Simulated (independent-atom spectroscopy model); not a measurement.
X-ray reflectivity of Nb₂O₅ / Hf / La / W / SiC

Calculated: specular X-ray reflectivity by Parratt recursion with Névot-Croce roughness and Henke factors; no beam divergence or background; θ is the grazing angle of incidence, not 2θ. Photon energy 8047.8 eV; layers from the top.

```csv
layer,density (g/cm³),thickness (nm),roughness of its top (nm)
Nb₂O₅,4.29,1.98,0.4
Hf,11.97,7.03,0.66
La,5.41,3.47,0.75
W,17.91,3.11,0.58
SiC,3.21,substrate,0.6
```

```tsv
θ (°)	log₁₀ R
0.1	-0.01
0.15	-0.02
0.2	-0.03
0.25	-0.05
0.3	-0.07
0.35	-0.11
0.4	-0.24
0.45	-0.75
0.5	-1.17
0.55	-0.80
0.6	-0.85
0.65	-1.13
0.7	-1.50
0.75	-1.57
0.8	-1.49
0.85	-1.52
0.9	-1.70
0.95	-2.00
1	-2.34
1.05	-2.59
1.1	-2.74
1.15	-2.96
1.2	-3.26
1.25	-3.45
1.3	-3.47
1.35	-3.56
1.4	-3.89
1.45	-4.72
1.5	-5.44
1.55	-4.53
1.6	-4.53
1.65	-5.06
1.7	-4.83
1.75	-4.20
1.8	-3.94
1.85	-3.92
1.9	-4.12
1.95	-4.60
2	-5.15
2.05	-4.59
```

The reflectivity stays below one half from 0.45° on. Away from its ends the grid shows 5 minima deeper than 0.02 in log₁₀ R, and log₁₀ R is -4.6 at 2.05°.
